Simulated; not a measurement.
Input:

Input:
```yaml
crystal:
  lattice:
    - [4.1355862011, 0.0, 0.0]
    - [-2.0677931006, 3.5815227097, 0.0]
    - [0.0, 0.0, 6.773135]
  atoms:
    - { symbol: Cd, position: [0.6666666667, 0.3333333333, 0.0] }
    - { symbol: Cd, position: [0.3333333333, 0.6666666667, 0.5] }
    - { symbol: S, position: [0.6666666667, 0.3333333333, 0.6252] }
    - { symbol: S, position: [0.3333333333, 0.6666666667, 0.1252] }
kpoints:
  mp_grid: { grid: [7, 7, 4] }
basis: { xc_grid: 2 }
hamiltonian:
  xc: pbesol
  pseudopotentials: { kind: paw }
scf:
  occupations: { method: gaussian, width: 0.05 }
relax:
  f_tol: 0.02
  max_steps: 150
  cell: {}
output: { eigenvalues: true }
```

Output (shortened):

```
Pseudopotential: Cd, paw, valence charge 20
Pseudopotential: S, paw, valence charge 6
Functional definition: PBEsol
Crystal: 4 atoms, lattice volume = 100.322 Å³
Basis set: ecut = 420 eV, 1967 PW (Γ), exchange–correlation on 60×60×96 points (8 copies of the dense FFT grid, shifted against one another)
Bands: 32, of which v1, the nominal top of the filled ones, is band 26 counted from 1 (25 counted from 0)
Symmetry: 12 space group operations
Space group: P63mc (ITA 186), of the structure as read, at distance tolerance 4.6e-5 Å
k-points: 24 of 196 (time reversal used)
SCF iter   1: F=—  HF=-18140.457946 eV  |F-HF|=—  |Δ(HF+E_count)|=         —  Δρ=5.19e-3  dr2=3.67e-2  ethr=1.77e-3  ⟨swp⟩=6.1  Hψ=3058  notcnv=0
preconditioner: auto → Resta (q_TF=auto, 2.445 Å⁻¹)
SCF iter   2: F=—  HF=-18140.448936 eV  |F-HF|=—  |Δ(HF+E_count)|=   9.01e-3  Δρ=1.98e-3  dr2=6.29e-3  ethr=7.06e-5  ⟨swp⟩=2.5  Hψ=1403  notcnv=0  defer=1
SCF iter   3: F=—  HF=-18140.447345 eV  |F-HF|=—  |Δ(HF+E_count)|=   1.59e-3  Δρ=4.70e-4  dr2=2.62e-4  ethr=1.21e-5  ⟨swp⟩=2.0  Hψ=1115  notcnv=0  defer=1
SCF iter   4: F=—  HF=-18140.447419 eV  |F-HF|=—  |Δ(HF+E_count)|=   7.35e-5  Δρ=2.05e-4  dr2=5.98e-5  ethr=5.03e-7  ⟨swp⟩=2.8  Hψ=1200  notcnv=0  defer=1
SCF iter   5: F=—  HF=-18140.447468 eV  |F-HF|=—  |Δ(HF+E_count)|=   4.95e-5  Δρ=5.13e-5  dr2=3.68e-6  ethr=1.15e-7  ⟨swp⟩=2.6  Hψ=1250  notcnv=0  defer=1
SCF iter   6: F=—  HF=-18140.447476 eV  |F-HF|=—  |Δ(HF+E_count)|=   7.63e-6  Δρ=1.41e-5  dr2=2.84e-7  ethr=7.08e-9  ⟨swp⟩=2.0  Hψ=1160  notcnv=0  defer=1
SCF iter   7: F=-18140.447476 eV  HF=-18140.447476 eV  |F-HF|=3.61e-8  |Δ(HF+E_count)|=   6.65e-7  Δρ=3.09e-6  dr2=1.37e-8  ethr=1.92e-10  ⟨swp⟩=8.4  Hψ=3394  notcnv=0
SCF 1 converged in 7 iterations: F = -18140.447476 eV  dr2 = 1.37e-8
relax step   1: F+E_penalty+E_count = -18140.44747641 eV  Δ(F+E_penalty+E_count) = +0.000e0 eV  max|allowed force component| = 9.590e-3 eV/Å  Δτ_max = 0.0000 Å  P = -0.895 GPa  Ω = 100.322 Å³  (7 SCF iters, dr2 threshold 1.00e-7 eV, accepted)
Crystal: 4 atoms, lattice volume = 98.761 Å³
Basis set: ecut = 420 eV, 1943 PW (Γ), exchange–correlation on 60×60×96 points (8 copies of the dense FFT grid, shifted against one another)
iter 1 solved again at ethr=5.36e-7 eV; its pass at ethr=3.10e-3 eV (dr2=2.79e-4 eV) is discarded
SCF iter   1: F=—  HF=-18140.452434 eV  |F-HF|=—  |Δ(HF+E_count)|=         —  Δρ=5.54e-4  dr2=3.11e-4  ethr=5.36e-7  ⟨swp⟩=3.0  Hψ=3706  notcnv=0
preconditioner: auto → Resta (q_TF=auto, 2.452 Å⁻¹)
SCF iter   2: F=—  HF=-18140.452381 eV  |F-HF|=—  |Δ(HF+E_count)|=   5.31e-5  Δρ=2.63e-4  dr2=7.66e-5  ethr=5.36e-7  ⟨swp⟩=2.0  Hψ=884  notcnv=0
SCF iter   3: F=—  HF=-18140.452374 eV  |F-HF|=—  |Δ(HF+E_count)|=   6.40e-6  Δρ=7.87e-5  dr2=9.06e-6  ethr=1.47e-7  ⟨swp⟩=2.0  Hψ=912  notcnv=0
SCF iter   4: F=—  HF=-18140.452378 eV  |F-HF|=—  |Δ(HF+E_count)|=   3.70e-6  Δρ=2.89e-5  dr2=1.04e-6  ethr=1.74e-8  ⟨swp⟩=3.0  Hψ=1363  notcnv=0
SCF iter   5: F=-18140.452379 eV  HF=-18140.452379 eV  |F-HF|=1.56e-7  |Δ(HF+E_count)|=   7.81e-7  Δρ=9.86e-6  dr2=8.78e-8  ethr=7.69e-10  ⟨swp⟩=5.2  Hψ=3160  notcnv=0
SCF 2 converged in 5 iterations: F = -18140.452379 eV  dr2 = 8.78e-8
relax step   2: F+E_penalty+E_count = -18140.45237904 eV  Δ(F+E_penalty+E_count) = -4.903e-3 eV  max|allowed force component| = 9.491e-3 eV/Å  Δτ_max = 0.0036 Å  P = +0.036 GPa  Ω = 98.761 Å³  energy of the carried Pulay correction = +2.186e-4 eV  (5 SCF …
Crystal: 4 atoms, lattice volume = 98.761 Å³
Basis set: ecut = 420 eV, 1943 PW (Γ), exchange–correlation on 60×60×90 points (8 copies of the dense FFT grid, shifted against one another)
iter 1 solved again at ethr=1.25e-7 eV; its pass at ethr=3.10e-3 eV (dr2=6.51e-5 eV) is discarded
SCF iter   1: F=—  HF=-18140.452151 eV  |F-HF|=—  |Δ(HF+E_count)|=         —  Δρ=2.84e-5  dr2=1.81e-7  ethr=1.25e-7  ⟨swp⟩=3.0  Hψ=5088  notcnv=0
preconditioner: auto → Resta (q_TF=auto, 2.452 Å⁻¹)
SCF iter   2: F=—  HF=-18140.452141 eV  |F-HF|=—  |Δ(HF+E_count)|=   1.04e-5  Δρ=1.48e-5  dr2=7.44e-8  ethr=3.49e-10  ⟨swp⟩=3.0  Hψ=1453  notcnv=0
SCF iter   3: F=—  HF=-18140.452141 eV  |F-HF|=—  |Δ(HF+E_count)|=   1.11e-7  Δρ=3.37e-6  dr2=1.10e-8  ethr=1.43e-10  ⟨swp⟩=2.3  Hψ=1124  notcnv=0
SCF iter   4: F=—  HF=-18140.452141 eV  |F-HF|=—  |Δ(HF+E_count)|=   1.40e-8  Δρ=1.14e-6  dr2=2.63e-9  ethr=2.11e-11  ⟨swp⟩=2.2  Hψ=1199  notcnv=0
SCF iter   5: F=—  HF=-18140.452141 eV  |F-HF|=—  |Δ(HF+E_count)|=   6.36e-9  Δρ=2.49e-7  dr2=5.06e-11  ethr=5.06e-12  ⟨swp⟩=2.0  Hψ=1200  notcnv=0
SCF iter   6: F=-18140.452141 eV  HF=-18140.452141 eV  |F-HF|=7.28e-12  |Δ(HF+E_count)|=  7.28e-12  Δρ=4.42e-8  dr2=2.32e-12  ethr=1.00e-12  ⟨swp⟩=4.0  Hψ=2544  notcnv=0
SCF 3 converged in 6 iterations: F = -18140.452141 eV  dr2 = 2.32e-12
relax step   3: F+E_penalty+E_count = -18140.45214073 eV  Δ(F+E_penalty+E_count) = +2.383e-4 eV  max|allowed force component| = 9.484e-3 eV/Å  Δτ_max = 0.0000 Å  P = +0.037 GPa  Ω = 98.761 Å³  stress off target by 4.17e-2 GPa  SCF on the basis re-selected at …
basis re-selected at this cell: Δ(F+E_penalty+E_count) = +2.383e-4 eV, ΔP = +0.001 GPa vs the last step
the relaxation is at rest under the 12 symmetry operations that the run kept from its start: a minimum is not shown …
SCF converged after 6 iterations
Free energy (F): -18140.452141 eV
Harris-Foulkes:  -18140.452141 eV  (|F-HF|=7.28e-12)
Internal energy: -18140.452141 eV  (E = F + TS)
E sigma→0 (E₀):  -18140.452141 eV
Fermi energy:    7.418034 eV
--- Per-component energies (eV) ---
  E_band       = -1015.052898
  E_kinetic    = 1222.768235
  E_local      = -8021.429772  (includes V_loc(G=0)·N_el)
  E_nonlocal   = 130.862210
  E_hartree    = 3679.213315
  E_xc         = -542.578472
  E_vxc        = -616.054246  (∫ρ·V_xc dr)
  E_paw        = -9196.457938  (= ΣΔE_a)
  E_vpaw       = -1089.625983  (= ΣTr[D̂ρ^β])
  E_aug_tail   = 0.000029  (compensation charges beyond the density's cutoff)
  E_ewald      = -5413.637566
  E_core_change = 0.807818  (= ΣΔE_core)
  E_smearing   =  0.000000  (= −TS)
  E_closure    = 0.000000  (closes the sum)
  Σ components = -18140.452141   (vs F -18140.452141, Δ=0.00e0)
  [band-id]    e_kinetic+e_local+e_nonlocal+2·e_hartree+e_vxc+e_vpaw+e_augmentation_tail = -1015.052896   (vs E_band -1015.052898, Δ=1.91e-6)
--- Forces (eV/Å), atoms counted from 1 ---
  atom   1  Cd     0.00000000     0.00000000     0.00948403
  atom   2  Cd     0.00000000     0.00000000     0.00948403
  atom   3  S      0.00000000     0.00000000    -0.00948496
  atom   4  S      0.00000000     0.00000000    -0.00948496
  max |Σ_I F_I| component: 1.86e-6 eV/Å
--- Stress (GPa, compression-positive) ---
        0.041725       0.000000       0.000000
        0.000000       0.041725       0.000000
        0.000000       0.000000       0.027437
  P = ⅓ Tr σ = 0.0370 GPa (0.370 kbar)
--- Band table (eV; the first three rows and the last of 24) ---
  k-point 0: bands = ["-94.3307", "-94.3307", "-55.4334", "-55.4334", "-55.4333", "-55.4333", "-55.4333", "-55.4327", "-5.5419", "-5.0906", "-0.8546", "-0.8435", "-0.8435", "-0.7563", "-0.7563", "-0.4128", "-0.4128", "-0.3177", "-0.3177", "0.0270", "2.3759", …
  k-point 1: bands = ["-94.3307", "-94.3307", "-55.4334", "-55.4334", "-55.4333", "-55.4333", "-55.4332", "-55.4328", "-5.4746", "-5.1544", "-0.8342", "-0.8342", "-0.8098", "-0.7727", "-0.7727", "-0.3958", "-0.3958", "-0.3285", "-0.3285", "-0.2601", "3.0154", …
  k-point 2: bands = ["-94.3307", "-94.3307", "-55.4334", "-55.4334", "-55.4334", "-55.4334", "-55.4330", "-55.4330", "-5.3128", "-5.3128", "-0.8070", "-0.8070", "-0.8070", "-0.8070", "-0.6292", "-0.6292", "-0.3591", "-0.3591", "-0.3591", "-0.3591", "4.3341", …
  k-point 23: bands = ["-94.3307", "-94.3307", "-55.4338", "-55.4338", "-55.4337", "-55.4337", "-55.4329", "-55.4329", "-4.9958", "-4.9958", "-0.6680", "-0.6680", "-0.6358", "-0.6358", "-0.4389", "-0.4389", "-0.3695", "-0.3695", "0.1445", "0.1445", "2.7970", …
--- Relaxed structure (2 steps of the walk, 2 accepted, 1 SCFs on fresh bases) ---
  F+E_penalty+E_count = -18140.45214073 eV   max|allowed force component| = 9.484e-3 eV/Å   (the final SCF, on the basis selected at the relaxed cell)
  cell:  # Å, volume = 98.7607 Å³
    - [4.12075369824515, 2.8763879251301512e-11, 7.800947950187774e-18]
    - [-2.060376849147486, 3.5686773854045937, -3.4569454015992208e-18]
    - [1.277615095544746e-17, 8.38771424462301e-19, 6.715840161013062]
  atoms:
    - { symbol: Cd, position: [0.6666666666666666, 0.33333333333333337, 0.000528802764418612] }
    - { symbol: Cd, position: [0.3333333333333333, 0.6666666666666666, 0.5005288027644187] }
    - { symbol: S, position: [0.6666666666666666, 0.33333333333333337, 0.6246711972355815] }
    - { symbol: S, position: [0.3333333333333333, 0.6666666666666666, 0.12467119723558139] }
```

Cost: about 10 core-seconds (a rough figure) on shared cores.

Space group P6_3mc (wurtzite). The cell was relaxed with PBEsol under the symmetry of its start. Spin–orbit coupling is left out wherever it is not named.

Potentials: the later of the program's two PAW sets.

The program is a plane-wave DFT code.
